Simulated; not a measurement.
## Ra₃Rh in the antiAuCu3 structure

Computed with an electronic-structure code (plane waves, PAW, 600 eV cutoff): PBEsol, scalar-relativistic, no spin polarisation, 6×6×6 k-mesh, Gaussian smearing of 0.05 eV. The datasets are the program's generated set soft_2.

```xyz
4
Lattice="5.5303 0.0000 0.0000 0.0000 5.5303 0.0000 0.0000 0.0000 5.5303" Properties=species:S:1:pos:R:3 pbc="T T T"
Ra    0.0000    2.7652    2.7652
Ra    2.7652    2.7652    0.0000
Ra    2.7652    0.0000    2.7652
Rh    0.0000    0.0000    0.0000
```

The cell came from substitution into a structure type; no database entry of this phase was matched, which doesn't show that none exists.

At this volume the pressure is -1.6 GPa, so the search was stopped short, and this level's equilibrium lies at a smaller volume.

Path: Γ–X–M–Γ–R–X | R–M, with Γ = (0.000, 0.000, 0.000), X = (0.000, 0.500, 0.000), M = (0.500, 0.500, 0.000), R = (0.500, 0.500, 0.500) in reciprocal vectors of the calculation's cell.

Task: Is it a metal or an insulator, and if it has a gap, where are the band edges on this path?

Result: A metal: bands cross the Fermi level.

Levels between -4 and 2 eV from the Fermi level at the path's named points:
| point | below E_F (eV) | above E_F (eV) |
| --- | --- | --- |
| Γ | -3.63 -2.11 -1.61 -1.61 -1.30 -1.30 -1.30 | 0.64 0.64 0.64 1.10 1.10 |
| X | -1.74 -1.69 -1.09 -1.04 -0.81 -0.81 -0.69 -0.58 | 0.38 0.88 0.88 |
| M | -1.19 -1.10 -0.85 -0.82 -0.82 -0.71 -0.37 -0.37 | 0.26 0.68 0.95 0.95 1.65 |
| R | -2.24 -1.62 -1.62 -1.62 -0.79 -0.79 | 0.05 0.05 0.05 |

The calculation's cell holds 77 valence electrons, an odd number. Without magnetic order each band takes two, so one stays part-filled and the crystal must be a metal. (Only strong correlation, outside this picture, could make a Mott insulator of it.)

For elements this heavy, spin–orbit coupling would shift levels and gaps; it isn't included here.

Cost: the PBEsol single point behind this (4 atoms in its input) took 24 s (wall time) on 4 threads (processor not recorded). The program was a development build.
